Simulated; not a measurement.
Zn$_{4}$Te$_{3}$S:
```xyz
8
Lattice="4.1778 0.0000 0.0000 0.0000 4.1778 0.0000 0.0000 0.0000 11.7071" Properties=species:S:1:pos:R:3 pbc="T T T"
Zn     2.0889     0.0000    10.5192
S      0.0000     0.0000     0.0000
Zn     0.0000     2.0889     1.1879
Te     2.0889     2.0889     2.7434
Zn     2.0889     0.0000     4.2943
Te     0.0000     0.0000     5.8535
Zn     0.0000     2.0889     7.4128
Te     2.0889     2.0889     8.9637
```

Relaxed with PBEsol. Special points in fractions of this cell's reciprocal vectors: Γ (0.000, 0.000, 0.000); X (0.000, 0.500, 0.000); M (0.500, 0.500, 0.000); Z (0.000, 0.000, 0.500); R (0.000, 0.500, 0.500); A (0.500, 0.500, 0.500).

Problem. List the band energies nearest the valence-band maximum at these points for PBEsol with spin–orbit coupling in a plane-wave PAW code.

Solution. In eV from the valence-band maximum; about four levels below and three above (degenerate sets whole), none deeper than 8.9 eV; points with the same levels are listed once.

```csv
k,below,above
Γ,-0.17 -0.17 0.00 0.00,0.80 0.80 1.92 1.92
X,-0.90 -0.90 -0.81 -0.81,1.21 1.21 1.93 1.93
M,-2.49 -2.49 -2.32 -2.32,1.91 1.91 2.15 2.15
Z,-0.75 -0.75 -0.28 -0.28,1.78 1.78 1.80 1.80
R,-0.95 -0.95 -0.92 -0.92,1.80 1.80 2.45 2.45
A,-2.69 -2.69 -2.59 -2.59,2.72 2.72 2.75 2.75
```

Space group P-4m2. The start of the workflow was typed in or built on a structure type; neither database checked (COD, Materials Project) lists it. Whether it is the stable phase at ambient conditions was not checked. The cell was relaxed with PBEsol under the symmetry of its start; its stability against distortions is not shown here.

Potentials: the earlier of the program's two PAW sets. The files were generated under PBE; for other functionals the program regenerates the frozen cores, and for LDA and PBEsol the local potential too.
